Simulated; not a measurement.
# AlN with Sb replacing N: gradients before and after relaxing the atoms

Start: a supercell of AlN (wurtzite type, P6_3mc) built from an entry of the Crystallography Open Database (COD) (the entry's cell lengths or inner coordinates differ somewhat from later room-temperature determinations), with all atoms left at the host's positions.

```cif
data_structure
_symmetry_space_group_name_H-M 'P 1'
_symmetry_Int_Tables_number 1
_cell_length_a 9.3390
_cell_length_b 6.2260
_cell_length_c 9.9620
_cell_angle_alpha 90.000
_cell_angle_beta 90.000
_cell_angle_gamma 120.000
_cell_volume 501.63
loop_
_atom_site_label
_atom_site_type_symbol
_atom_site_fract_x
_atom_site_fract_y
_atom_site_fract_z
_atom_site_occupancy
Al1 Al 0.11111 0.33333 0.00000 1
Al2 Al 0.11111 0.33333 0.50000 1
Al3 Al 0.11111 0.83333 0.00000 1
Al4 Al 0.11111 0.83333 0.50000 1
Al5 Al 0.44444 0.33333 0.00000 1
Al6 Al 0.44444 0.33333 0.50000 1
Al7 Al 0.44444 0.83333 0.00000 1
Al8 Al 0.44444 0.83333 0.50000 1
Al9 Al 0.77778 0.33333 0.00000 1
Al10 Al 0.77778 0.33333 0.50000 1
Al11 Al 0.77778 0.83333 0.00000 1
Al12 Al 0.77778 0.83333 0.50000 1
Al13 Al 0.22222 0.16667 0.25000 1
Al14 Al 0.22222 0.16667 0.75000 1
Al15 Al 0.22222 0.66667 0.25000 1
Al16 Al 0.22222 0.66667 0.75000 1
Al17 Al 0.55556 0.16667 0.25000 1
Al18 Al 0.55556 0.16667 0.75000 1
Al19 Al 0.55556 0.66667 0.25000 1
Al20 Al 0.55556 0.66667 0.75000 1
Al21 Al 0.88889 0.16667 0.25000 1
Al22 Al 0.88889 0.16667 0.75000 1
Al23 Al 0.88889 0.66667 0.25000 1
Al24 Al 0.88889 0.66667 0.75000 1
Sb25 Sb 0.11111 0.33333 0.19000 1
N26 N 0.11111 0.33333 0.69000 1
N27 N 0.11111 0.83333 0.19000 1
N28 N 0.11111 0.83333 0.69000 1
N29 N 0.44444 0.33333 0.19000 1
N30 N 0.44444 0.33333 0.69000 1
N31 N 0.44444 0.83333 0.19000 1
N32 N 0.44444 0.83333 0.69000 1
N33 N 0.77778 0.33333 0.19000 1
N34 N 0.77778 0.33333 0.69000 1
N35 N 0.77778 0.83333 0.19000 1
N36 N 0.77778 0.83333 0.69000 1
N37 N 0.22222 0.16667 0.44000 1
N38 N 0.22222 0.16667 0.94000 1
N39 N 0.22222 0.66667 0.44000 1
N40 N 0.22222 0.66667 0.94000 1
N41 N 0.55556 0.16667 0.44000 1
N42 N 0.55556 0.16667 0.94000 1
N43 N 0.55556 0.66667 0.44000 1
N44 N 0.55556 0.66667 0.94000 1
N45 N 0.88889 0.16667 0.44000 1
N46 N 0.88889 0.16667 0.94000 1
N47 N 0.88889 0.66667 0.44000 1
N48 N 0.88889 0.66667 0.94000 1
```

Sites (sets of like atoms) are named by element and the number of their first atom in this list.

Method: Kohn–Sham DFT, PBE, plane waves and PAW, scalar-relativistic, 420 eV cutoff, Γ-centred 3×4×2 k-points, Fermi–Dirac smearing 0.01 eV.

The largest force at the start is 19 eV/Å. Relaxing the ions at fixed cell moves them by 0.693 Å at most (atom 1, Al) and 0.167 Å rms.

| site | atom | moved (Å) | first shell before | first shell after | V_zz before (10²¹ V/m²) | η before |
| --- | --- | --- | --- | --- | --- | --- |
| Al1 | 1 | 0.693 | 1 Sb at 1.89 Å, 3 N at 1.89 Å | 4 N at 1.88–2.34 Å, 1 Sb at 2.40 Å; also 1 Al at 2.68 Å | -4.11 | 0.00 |
| Al3 | 3 | 0.048 | 4 N at 1.89 Å | 4 N at 1.89–1.94 Å | 0.26 | 0.00 |
| Al13 | 13 | 0.318 | 3 N at 1.89 Å, 1 Sb at 1.89 Å | 3 N at 1.84–1.88 Å, 1 Sb at 2.32 Å | -4.32 | 0.10 |
| Al15 | 15 | 0.342 | 3 N at 1.89 Å, 1 Sb at 1.89 Å | 3 N at 1.85–1.88 Å, 1 Sb at 2.33 Å | -4.33 | 0.10 |
| Al17 | 17 | 0.064 | 4 N at 1.89 Å | 4 N at 1.81–1.90 Å | 0.26 | 0.46 |
| Al21 | 21 | 0.454 | 3 N at 1.89 Å, 1 Sb at 1.89 Å | 3 N at 1.87–1.89 Å, 1 Sb at 2.34 Å | -4.36 | 0.09 |
| Al22 | 22 | 0.162 | 4 N at 1.89 Å | 4 N at 1.86–1.93 Å | 0.22 | 0.05 |
| Sb | 25 | 0.209 | 4 Al at 1.89 Å | 4 Al at 2.32–2.40 Å | 1.43 | 0.35 |
| N27 | 27 | 0.073 | 4 Al at 1.89 Å | 4 Al at 1.84–1.94 Å | -0.66 | 0.13 |
| N29 | 29 | 0.053 | 4 Al at 1.89 Å | 4 Al at 1.82–1.91 Å | -0.34 | 0.15 |
| N35 | 35 | 0.128 | 4 Al at 1.89 Å | 4 Al at 1.85–1.91 Å | -0.31 | 0.25 |
| N33 | 33 | 0.064 | 4 Al at 1.89 Å | 4 Al at 1.81–1.90 Å | -0.35 | 0.20 |
| N38 | 38 | 0.180 | 4 Al at 1.89 Å | 4 Al at 1.85–1.89 Å | -0.42 | 0.31 |
| N39 | 39 | 0.169 | 4 Al at 1.89 Å | 4 Al at 1.87–1.90 Å | -0.40 | 0.07 |
| N40 | 40 | 0.180 | 4 Al at 1.89 Å | 4 Al at 1.86–1.90 Å | -0.42 | 0.30 |
| N46 | 46 | 0.194 | 4 Al at 1.89 Å | 4 Al at 1.86–1.90 Å | -0.41 | 0.32 |

(1) What are V_zz and η after the relaxation?

## Answers

(1) 

```json
{"site": "Al1", "atom": "1", "V_zz after": "2.86", "η after": "0.04", "change of V_zz": "+6.97"}
{"site": "Al3", "atom": "3", "V_zz after": "0.66", "η after": "0.95", "change of V_zz": "+0.40"}
{"site": "Al13", "atom": "13", "V_zz after": "-0.59", "η after": "0.94", "change of V_zz": "–"}
{"site": "Al15", "atom": "15", "V_zz after": "-0.65", "η after": "0.73", "change of V_zz": "–"}
{"site": "Al17", "atom": "17", "V_zz after": "1.76", "η after": "0.42", "change of V_zz": "+1.50"}
{"site": "Al21", "atom": "21", "V_zz after": "1.41", "η after": "0.77", "change of V_zz": "+5.77"}
{"site": "Al22", "atom": "22", "V_zz after": "-1.43", "η after": "0.38", "change of V_zz": "–"}
{"site": "Sb", "atom": "25", "V_zz after": "9.35", "η after": "1.00", "change of V_zz": "+7.92"}
{"site": "N27", "atom": "27", "V_zz after": "-3.99", "η after": "0.43", "change of V_zz": "-3.33"}
{"site": "N29", "atom": "29", "V_zz after": "-1.90", "η after": "0.65", "change of V_zz": "-1.56"}
{"site": "N35", "atom": "35", "V_zz after": "-1.93", "η after": "0.50", "change of V_zz": "-1.62"}
{"site": "N33", "atom": "33", "V_zz after": "-2.44", "η after": "0.47", "change of V_zz": "-2.09"}
{"site": "N38", "atom": "38", "V_zz after": "-2.15", "η after": "0.61", "change of V_zz": "-1.73"}
{"site": "N39", "atom": "39", "V_zz after": "-1.33", "η after": "0.87", "change of V_zz": "-0.93"}
{"site": "N40", "atom": "40", "V_zz after": "-2.17", "η after": "0.62", "change of V_zz": "-1.75"}
{"site": "N46", "atom": "46", "V_zz after": "-2.16", "η after": "0.54", "change of V_zz": "-1.75"}
```

The largest change of V_zz along a kept axis is on Sb, from 1.43 to 9.35. Small gradients that grow severalfold: N40 (-0.42 to -2.17), N38 (-0.42 to -2.15), N46 (-0.41 to -2.16), N39 (-0.40 to -1.33) and 15 more sites. Where |V_zz| stays above 0.1 and the axes keep their order, η moves most on Al3, from 0.00 to 0.95. On Al21, N27, N40, N38, N46, N33, N29, N35 and 4 more sites (not all in the table) V_xx and V_yy change places (or their axes turn by over 50°), so the two values of η hide a larger change. V_zz changes sign on Al21 (same axis), Al1 (same axis), Al18 (axis turned by 19°), N26 (same axis) (not all in the table). On Al15, Al13, Al22, Al24, Al20, Al4, Al10, Al12 and 10 more sites (not all in the table) the largest principal value lies along another axis in the second run, so the two V_zz can't be compared directly. The table leaves out 32 of the 48 sites, with |V_zz| up to 2.41; their tensors move by 2.10 at most along any direction. The statements above cover all sites. The host's own positions weren't relaxed first, so part of the change far from the defect can be the host's relaxation.

The defect repeats with the cell of 48 atoms, so it feels its images: sites between two images don't show the values beside a lone defect, and zeros or small values of η there can come from the images' arrangement. Al and N carry a gradient in the pure host already, so the values there aren't the defect's effect alone. Without spin–orbit coupling (the program notes it for Sb) the gradients can shift by some per cent, and by up to a factor of two, as the program warns. With these PAW files V_zz is typically within 2 to 3 % of all-electron values, but misses above 10 % occur on Sb.
Before: The cell keeps the host's lattice, where the PBE pressure is 21 GPa. The neighbours have not yet relaxed around the defect (largest force 19 eV/Å), so the values at and beside it are those of a strained start, not of the defect in a real crystal.
After: The cell keeps the host's lattice, where the PBE pressure is 14 GPa.

Of two timed runs behind this (inputs of 48 atoms), the shorter needed 2.8 min of wall time and the longer 12 min, on one thread of Arm Neoverse V2. Launch command: `dft run input.yaml --threads 1 --pin off --max-ram 3072MiB --backend cpu --events-out ev --progress --plain --runs-dir out`. The machines were shared with other jobs. The program was a development build.
